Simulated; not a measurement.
Input file for the program:

Input:
```yaml
crystal:
  lattice:
    - [3.1649998255, 0.0, 0.0]
    - [-1.5824999128, 2.7409702519, 0.0]
    - [0.0, 0.0, 3.52]
  atoms:
    - { symbol: Zr, position: [0.0, 0.0, 0.0] }
    - { symbol: B, position: [0.3333333333, 0.6666666667, 0.5] }
    - { symbol: B, position: [0.6666666667, 0.3333333333, 0.5] }
kpoints:
  mp_grid: { grid: [9, 9, 7] }
basis: { xc_grid: 2 }
hamiltonian:
  xc: pbe
  pseudopotentials: { kind: paw }
scf:
  occupations: { method: gaussian, width: 0.05 }
relax:
  f_tol: 0.02
  max_steps: 150
  cell: {}
output: { eigenvalues: true }
```

Output (shortened):

```
Pseudopotential: Zr, paw, valence charge 12
Pseudopotential: B, paw, valence charge 3
Functional definition: PBE
Crystal: 3 atoms, lattice volume = 30.537 Å³
Basis set: ecut = 420 eV, 563 PW (Γ), exchange–correlation on 48×48×48 points (8 copies of the dense FFT grid, shifted against one another)
Bands: 13, of which v1, the nominal top of the filled ones, is band 9 counted from 1 (8 counted from 0)
Symmetry: 24 space group operations
Space group: P6/mmm (ITA 191), of the structure as read, at distance tolerance 3.1e-5 Å
k-points: 48 of 567
SCF 1 converged in 6 iterations: F = -4498.708464 eV  dr2 = 4.24e-11
relax step   1: F+E_penalty+E_count = -4498.70846382 eV  Δ(F+E_penalty+E_count) = +0.000e0 eV  max|allowed force component| = 1.110e-16 eV/Å  Δτ_max = 0.0000 Å  P = +2.471 GPa  Ω = 30.537 Å³  (6 SCF iters, dr2 threshold 1.00e-7 eV, accepted)
Crystal: 3 atoms, lattice volume = 31.006 Å³
Basis set: ecut = 420 eV, 575 PW (Γ), exchange–correlation on 48×48×48 points (8 copies of the dense FFT grid, shifted against one another)
SCF 2 converged in 6 iterations: F = -4498.709203 eV  dr2 = 1.85e-12
relax step   2: F+E_penalty+E_count = -4498.70920274 eV  Δ(F+E_penalty+E_count) = -7.389e-4 eV  max|allowed force component| = 1.974e-16 eV/Å  Δτ_max = 0.0000 Å  P = -1.124 GPa  Ω = 31.006 Å³  energy of the carried Pulay correction = -5.902e-4 eV  (6 SCF …
Crystal: 3 atoms, lattice volume = 30.870 Å³
SCF 3 converged in 6 iterations: F = -4498.710481 eV  dr2 = 8.56e-13
relax step   3: F+E_penalty+E_count = -4498.71048063 eV  Δ(F+E_penalty+E_count) = -1.278e-3 eV  max|allowed force component| = 2.282e-16 eV/Å  Δτ_max = 0.0000 Å  P = -0.177 GPa  Ω = 30.870 Å³  energy of the carried Pulay correction = -4.116e-4 eV  (6 SCF …
Crystal: 3 atoms, lattice volume = 30.848 Å³
SCF 4 converged in 6 iterations: F = -4498.710553 eV  dr2 = 4.90e-14
relax step   4: F+E_penalty+E_count = -4498.71055343 eV  Δ(F+E_penalty+E_count) = -7.280e-5 eV  max|allowed force component| = 1.480e-16 eV/Å  Δτ_max = 0.0000 Å  P = +0.016 GPa  Ω = 30.848 Å³  energy of the carried Pulay correction = -3.867e-4 eV  (6 SCF …
Crystal: 3 atoms, lattice volume = 30.848 Å³
SCF 5 converged in 8 iterations: F = -4498.710918 eV  dr2 = 1.22e-18
relax step   5: F+E_penalty+E_count = -4498.71091808 eV  Δ(F+E_penalty+E_count) = -3.647e-4 eV  max|allowed force component| = 7.401e-17 eV/Å  Δτ_max = 0.0000 Å  P = +0.029 GPa  Ω = 30.848 Å³  stress off target by 3.08e-2 GPa  SCF on the basis re-selected at …
SCF converged after 8 iterations
Stability not checked: this state was not tested for a lower state beside it, because too few of the mixer's solves of this state at the end of the SCF gave a …
Free energy (F): -4498.710918 eV
Harris-Foulkes:  -4498.710918 eV  (|F-HF|=0.00e0)
Internal energy: -4498.710504 eV  (E = F + TS)
E sigma→0 (E₀):  -4498.710711 eV
Entropy (-TS):   -0.000414 eV (-0.138 meV/atom)
Fermi energy:    15.755385 eV
--- Per-component energies (eV) ---
  E_band       = -26.182284
  E_kinetic    = 434.899211
  E_local      = -558.236736  (includes V_loc(G=0)·N_el)
  E_nonlocal   = 100.561318
  E_hartree    = 176.546243
  E_xc         = -228.860585
  E_vxc        = -271.225783  (∫ρ·V_xc dr)
  E_paw        = -3110.882771  (= ΣΔE_a)
  E_vpaw       = -85.272798  (= ΣTr[D̂ρ^β])
  E_aug_tail   = 0.000016  (compensation charges beyond the density's cutoff)
  E_ewald      = -1312.737202
  E_smearing   = -0.000414  (= −TS)
  E_closure    = 0.000000  (closes the sum)
  Σ components = -4498.710918   (vs F -4498.710918, Δ=0.00e0)
--- Forces (eV/Å), atoms counted from 1 ---
  atom   1  Zr     0.00000000     0.00000000     0.00000000
  atom   2  B      0.00000000     0.00000000     0.00000000
  atom   3  B      0.00000000     0.00000000     0.00000000
  max |Σ_I F_I| component: 0.0 eV/Å
--- Stress (GPa, compression-positive) ---
        0.030803       0.000000       0.000000
        0.000000       0.030803       0.000000
        0.000000       0.000000       0.025727
  P = ⅓ Tr σ = 0.0291 GPa (0.291 kbar)
--- Band table (eV; the first three rows and the last of 48) ---
  k-point 0: bands = ["-32.8903", "-11.0817", "-10.5272", "-10.5272", "3.0216", "13.1177", "13.1177", "13.1663", "13.3901", "19.1244", "19.1244", "19.8985", "19.8985"]
  k-point 1: bands = ["-32.8867", "-11.1516", "-10.5224", "-10.5224", "3.3161", "11.7325", "13.3076", "13.3076", "14.7361", "17.9823", "17.9823", "19.3080", "19.3080"]
  k-point 2: bands = ["-32.8787", "-11.3044", "-10.5117", "-10.5117", "4.0777", "10.1788", "13.8533", "13.8533", "16.1776", "16.7835", "16.7835", "18.0116", "18.0116"]
  k-point 47: bands = ["-32.7444", "-11.1547", "-11.1261", "-11.1261", "7.0471", "7.0471", "10.6967", "13.0700", "13.0700", "19.7691", "21.3298", "21.3298", "22.4226"]
--- Relaxed structure (4 steps of the walk, 4 accepted, 1 SCFs on fresh bases) ---
  F+E_penalty+E_count = -4498.71091808 eV   max|allowed force component| = 7.401e-17 eV/Å   (the final SCF, on the basis selected at the relaxed cell)
  cell:  # Å, volume = 30.8480 Å³
    - [3.173274179773411, 2.8943039781952663e-11, 0.0]
    - [-1.586637089911771, 2.7481360528425305, 0.0]
    - [0.0, 0.0, 3.53737220089944]
  atoms:
    - { symbol: Zr, position: [0.0, 0.0, 0.0] }
    - { symbol: B, position: [0.33333333333333326, 0.6666666666666666, 0.5] }
    - { symbol: B, position: [0.6666666666666666, 0.33333333333333326, 0.5] }
```

Cost: roughly 6 core-seconds on shared cores.

The PBE relaxation kept the symmetry of its start. No spin polarisation was allowed. Scalar-relativistic: spin–orbit coupling is off unless named, which matters more the heavier the elements.

Potentials: the later of the program's two PAW sets.

The program is a plane-wave DFT code.
